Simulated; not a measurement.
The following input was run with an electronic-structure code.

```yaml
crystal:
  lattice:
    - [3.9476283152, 0.0, 0.0]
    - [-1.9738141576, 3.4187464056, 0.0]
    - [0.0, 0.0, 4.8614973189]
  atoms:
    - { symbol: Mn, position: [0.6666666667, 0.3333333333, 0.75], spin: 1.72 }
    - { symbol: Mn, position: [0.3333333333, 0.6666666667, 0.25], spin: 1.72 }
    - { symbol: Si, position: [0.3333333333, 0.6666666667, 0.75] }
    - { symbol: Si, position: [0.6666666667, 0.3333333333, 0.25] }
    - { symbol: Cu, position: [0.0, 0.0, 0.5] }
    - { symbol: Cu, position: [0.0, 0.0, 0.0] }
basis:
  ecutwfc: 420
kpoints:
  mp_grid: { grid: [12, 12, 8] }
hamiltonian:
  xc: pbe
scf:
  occupations: { method: gaussian, width: 0.1 }
output:
  forces: true
  stress: true
  eigenvalues: true
  populations: true
magnetization:
  spin_polarized: true
```

Launched with
```bash
dft run input.yaml --threads 1 --pin off --max-ram 2560MiB --backend cpu --events-out ev --progress --plain --runs-dir out
```

Method: DFT PBE, scalar-relativistic, plane waves, PAW.

Part of what the program printed, abridged (final results; tables in files aren't shown):

```
SCF 1 converged in 16 iterations: F = -22319.707038 eV  dr2 = 1.10e-9
SCF converged after 16 iterations
Magnetization: 2.9447 μB (39.4724 up, 36.5276 down)
Absolute magnetization: 3.3877 μB (∫|ρ↑−ρ↓|, with the PAW one-centre terms)
Spin contamination: 0.0947 ħ² per cell (⟨S²⟩ above its minimum at these occupations)
Per-site moments (μB) at R_I (Å): [(1.43140759, 0.94015526), (1.43140759, 0.94015526), (-0.04536687, 0.94015526), (-0.04536687, 0.94015526), (-0.00480856, 1.00268382), (-0.00480856, 1.00268382)]
Free energy (F): -22319.707038 eV
Harris-Foulkes:  -22319.707038 eV  (|F-HF|=9.97e-10)
Internal energy: -22319.684485 eV  (E = F + TS)
E sigma→0 (E₀):  -22319.695762 eV
Entropy (-TS):   -0.022553 eV (-3.759 meV/atom)
Fermi energy:    17.958400 eV
--- Per-component energies (eV) ---
  E_band       = -996.939268
  E_kinetic    = 1319.917472
  E_local      = -13062.484530  (includes V_loc(G=0)·N_el)
  E_nonlocal   = 1310.607508
  E_hartree    = 5784.967660
  E_xc         = -528.503964
  E_vxc        = -631.461554  (∫ρ·V_xc dr)
  E_paw        = -6949.900281  (= ΣΔE_a)
  E_vpaw       = -1503.450355  (= ΣTr[D̂ρ^β])
  E_aug_tail   = 0.000511  (compensation charges beyond the density's cutoff)
  E_ewald      = -10194.288861
  E_smearing   = -0.022553  (= −TS)
--- Forces (eV/Å), atoms counted from 1 ---
  atom   1  Mn     0.00000000     0.00000000     0.00000000
  atom   2  Mn     0.00000000     0.00000000     0.00000000
  atom   3  Si     0.00000000     0.00000000     0.00000000
  atom   4  Si     0.00000000     0.00000000     0.00000000
  atom   5  Cu     0.00000000     0.00000000     0.00000000
  atom   6  Cu     0.00000000     0.00000000     0.00000000
--- Stress (GPa, compression-positive) ---
       21.173540       0.000000       0.000000
        0.000000      21.173540       0.000000
        0.000000       0.000000      11.947346
  P = ⅓ Tr σ = 18.0981 GPa (180.981 kbar)
--- Band table (eV; the first three rows and the last of 190) ---
  k-point 0 ↑: bands = ["-95.5182", "-95.5089", "-61.5686", "-61.5655", "-52.9395", "-52.8838", "-52.8838", "-52.8745", "-52.8745", "-52.8396", "-30.5489", "-30.5184", "-30.3163", "-30.3163", "-30.3049", "-30.3049", "5.2750", "9.6914", "11.4046", "12.2720", "12.2720", "12.8559", "13.3977", "13.3977", "13.4584", "13.4584", "14.0984", "14.0984", "14.9021", "14.9021", "16.2778", "16.2778", "16.3283", "16.5059", "16.6966", "16.6966", "16.8065", "16.8065", "17.7740", "20.9031", "20.9031", "21.1063", "21.3318", "21.3318", "21.4588", "22.0828", "23.0474", "23.0474"]
  k-point 1 ↑: bands = ["-95.5178", "-95.5093", "-61.5685", "-61.5657", "-52.9357", "-52.8835", "-52.8835", "-52.8748", "-52.8748", "-52.8434", "-30.5478", "-30.5196", "-30.3158", "-30.3158", "-30.3053", "-30.3053", "5.3755", "9.2679", "11.7432", "12.2956", "12.2956", "12.9103", "13.3117", "13.3117", "13.4723", "13.4723", "14.0321", "14.0321", "15.0388", "15.0388", "16.0622", "16.1893", "16.1893", "16.3859", "16.8095", "16.8095", "16.8401", "16.8401", "18.3100", "20.7611", "20.9133", "20.9133", "21.3397", "21.3397", "21.3557", "22.5407", "22.9122", "22.9122"]
  k-point 2 ↑: bands = ["-95.5168", "-95.5103", "-61.5681", "-61.5660", "-52.9249", "-52.8825", "-52.8825", "-52.8758", "-52.8758", "-52.8542", "-30.5447", "-30.5231", "-30.3146", "-30.3146", "-30.3066", "-30.3066", "5.6737", "8.4521", "12.3371", "12.3669", "12.3669", "13.0528", "13.1051", "13.1051", "13.5148", "13.5148", "13.9144", "13.9144", "15.3066", "15.3066", "15.6535", "16.0415", "16.0415", "16.0480", "16.9381", "16.9381", "17.0047", "17.0047", "19.4937", "20.3974", "20.9504", "20.9504", "21.0849", "21.3491", "21.3491", "22.6314", "22.6314", "23.1988"]
  k-point 94 ↓: bands = ["-95.5055", "-95.5055", "-59.9428", "-59.9428", "-52.8910", "-52.8910", "-52.8680", "-52.8680", "-52.8678", "-52.8678", "-28.8226", "-28.8226", "-28.7879", "-28.7879", "-28.7834", "-28.7834", "9.0998", "9.0998", "11.4605", "11.4605", "11.6892", "11.6892", "13.5398", "13.5398", "13.9921", "13.9921", "14.0412", "14.0412", "14.5180", "14.5180", "14.9088", "14.9088", "16.7709", "16.7709", "16.9897", "16.9897", "18.3453", "18.3453", "18.8196", "18.8196", "19.4456", "19.4456", "24.0141", "24.0141", "24.5878", "24.5878", "25.9855", "25.9855"]
--- Löwdin populations: 6 sites ---
  site symbol q [e]    m [muB]
     0     Mn     14.8327     1.5982
     1     Mn     14.8327     1.5982
     2     Si      4.4151    -0.1075
     3     Si      4.4151    -0.1075
     4     Cu     18.3855    -0.0091
     5     Cu     18.3855    -0.0091
  spilling = 0.009652 (of n_electrons = 76.000000)
```

Self-consistency was reached.

The run took 90 s on 1 thread of Intel(R) Xeon(R) Processor @ 2.70GHz (shared host), peak memory 0.74 GiB.

Only parallel moments were tried here.